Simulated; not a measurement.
A starting guess for CsPbCl3:

```xyz
5
Lattice="5.5004 0.0000 0.0000 0.0000 5.5004 0.0000 0.0000 0.0000 5.5004" Properties=species:S:1:pos:R:3 pbc="T T T"
Cs     0.0000     0.0000     0.0000
Pb     2.7502     2.7502     2.7502
Cl     0.0000     2.7502     2.7502
Cl     2.7502     2.7502     0.0000
Cl     2.7502     0.0000     2.7502
```

Question: What pressure does plane-wave PAW PBEsol find here?

Answer: 1.8 GPa.

Question: Cell and atoms are relaxed under the start's symmetry. What changes?

Answer: The volume grows by 6.2 % and the energy changes by -11 meV/atom; space group Pm-3m. Structure at the end of this first relaxation, on a coarse k-mesh:
```xyz
5
Lattice="5.6120 0.0000 0.0000 0.0000 5.6120 0.0000 0.0000 0.0000 5.6120" Properties=species:S:1:pos:R:3 pbc="T T T"
Cs     0.0000     0.0000     0.0000
Pb     2.8060     2.8060     2.8060
Cl     0.0000     2.8060     2.8060
Cl     2.8060     2.8060     0.0000
Cl     2.8060     0.0000     2.8060
```

This is a known high-temperature phase of the composition, computed here at zero pressure and temperature. The cell was relaxed with PBEsol under the symmetry of its start; whether a distortion lowers the energy is not shown. Spin–orbit coupling is left out wherever it is not named.

Potentials: the later of the program's two PAW sets.
